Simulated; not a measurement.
Pb3O4 in space group Pbam (No. 55; Pb on 4g, Pb on 2d, O on 4g, O on 4h) under volume change, r²SCAN (plane waves, PAW), shape and atoms relaxed at each volume.

```tsv
V (Å³/atom)	E − E(relaxed) (meV/atom)	P (GPa)	gap on the k-mesh (eV)
15.509	23.2	5.68	1.20
16.020	9.2	3.22	1.25
16.532	2.0	1.36	1.30
17.043	0.0	-0.01	1.35
17.554	1.6	-0.97	1.40
18.066	5.9	-1.63	1.46
18.577	11.9	-2.07	1.53
```

Task: What does a third-order Birch–Murnaghan fit give for V₀, B₀ and B′?

Result: V₀ = 17.04 Å³/atom, B₀ = 38.4 GPa, B′ = 10.1.

Task: What is the gap's average slope against ln V over the whole range of volumes, and what pressure coefficient does it give with B₀?

Result: dE_g/d ln V ≈ 1.8 eV, so dE_g/dP = −(dE_g/d ln V)/B₀ ≈ -48 meV/GPa (for the gap sampled on this mesh).

The first step of the workflow began from a Materials Project structure, measured or hypothetical; the Crystallography Open Database files this formula in space group No. 55, but the cells were not matched. It is not the ambient phase: red lead at room temperature is tetragonal (P4₂/mbc). Symmetry was held in the r²SCAN relaxation; whether a distortion lowers the energy is not shown. Scalar-relativistic: spin–orbit coupling is off unless named, which matters more the heavier the elements.

Potentials: the later of the program's two PAW sets.
